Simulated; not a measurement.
hypothetical Pt (diamond)

```
CELL_PARAMETERS angstrom
      0.00000     2.88780     2.88780
      2.88780     0.00000     2.88780
      2.88780     2.88780     0.00000
ATOMIC_POSITIONS crystal
  Pt 0.25000 0.25000 0.25000
  Pt 0.00000 0.00000 0.00000
```

The slice is a {100} plane (indices of the conventional cell) through the point (0.250, 0.250, 0.250) (fractional), spanned by u = [100] and v = [0 1 -1] in vectors of this cell: u (4.08 Å) and v (4.08 Å, at 90° to u). It covers one period; positions are fractions (u, v).

These are PBE (plane waves to 420 eV, PAW, scalar-relativistic) values and carry that method's errors. k mesh 14×14×14. Near the nuclei the fields are pseudised (PAW); where an atom keeps semicore shells as valence, they peak there. Pt is run without spin polarisation. Pt was placed on the diamond prototype; in this space group it isn't among the measured cells at hand, so it is a hypothetical phase, unless it forms under other conditions; the measured ambient cells at hand have space group No. 225. Pt was relaxed with its symmetry unable to fall. Spin-orbit coupling is left out, though Pt is heavy.

Problem. Sketch the valence electron density on this plane as a map.

Solution. 
```
|9999876544333333333445678999|
|9999876543333333333345678999|
|9998765443332222233344567899|
|8887765433322222223334567788|
|7776654433222222222334456677|
|6665544332222111222233445566|
|5554443322211111112223344455|
|4444333222111111111222333444|
|4433332221111000111122233334|
|3333322211100000001112223333|
|3333222111000000000111222333|
|3332222111000000000111222233|
|3332221110000000000011122233|
|3332221110000000000011122233|
|3332221110000000000011122233|
|3332222111000000000111222233|
|3333222111000000000111222333|
|3333322211100000001112223333|
|4433332221111000111122233334|
|4444333222111111111222333444|
|5554443322211111112223344455|
|6665544332222111222233445566|
|7776654433222222222334456677|
|8887765433322222223334567788|
|9998765443332222233344567899|
|9999876543333333333345678999|
|9999876544333333333445678999|
|9999876544333333333445678999|
```
Scale: ten equal steps from -1.64 (start of '0') to 1.08 (end of '9'), in the order '0123456789'. Values: log₁₀ of the valence density in e/Å³. The map has 28 points along u (one character each, u = 0 at the left) and 28 along v (v = 0 in the bottom row). The scale is logarithmic, as a density can span decades between atoms and voids.
